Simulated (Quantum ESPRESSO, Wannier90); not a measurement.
## Wannier functions of NbN (P-6m2)

```
begin unit_cell_cart
ang
    2.9720500860    0.0000000000    0.0000000000
   -1.4860250430    2.5738708758    0.0000000000
    0.0000000000    0.0000000000    2.8996700000
end unit_cell_cart
begin atoms_frac
Nb  -0.3333333333  0.3333333333  0.5000000000
N    0.3333333333 -0.3333333333  0.0000000000
end atoms_frac
```

Structure: Materials Project mp-2634, symmetrised, not relaxed again. COD (Crystallography Open Database) has the formula in 4 space groups, this one among them (matched by group alone). Computed values, not measurements, from LDA: Quantum ESPRESSO (norm-conserving PseudoDojo potentials, cutoff 68 Ry, no spin polarisation, no spin-orbit coupling) on a Γ-centred 12×12×10 mesh, then Wannier90. Density: 12×12×10 mesh, cold smearing 0.01 Ry.

A tight-binding model is made by disentanglement and projection with no localisation steps (num_iter = 0), so the 8 orbitals stay atom-like: hydrogen-like Nb: d; N: p, axes along x, y, z; frozen window up to 1.50 eV relative to the Fermi level. It follows pw.x to 1.2 meV rms for states up to 1.0 eV relative to the Fermi level. Matrix elements depend on this choice of orbitals and windows.

Q: What are the on-site energies relative to the Fermi level, and how fast do the hoppings decay?

A: 
```json
[
 {"atom": "Nb1", "orbitals": "dz2", "energy (eV)": "0.58"},
 {"atom": "Nb1", "orbitals": "dxz dyz", "energy (eV)": "2.31"},
 {"atom": "Nb1", "orbitals": "dx2-y2 dxy", "energy (eV)": "0.93"},
 {"atom": "N2", "orbitals": "pz", "energy (eV)": "-2.89"},
 {"atom": "N2", "orbitals": "px py", "energy (eV)": "-2.63"}
]
```

| distance of the centres (Å) | largest modulus (eV) |
|---|---|
| 2–3 | 1.7 |
| 3–4 | 0.41 |
| 4–5 | 0.13 |
| 5–6 | 0.064 |
| 6–7 | 0.036 |
| 7–8 | 0.0069 |
| 8–9 | 0.0072 |
| 9–10 | 0.0025 |
| 10–11 | 0.0020 |
| 11–12 | 0.0030 |
| 12–13 | 0.00089 |
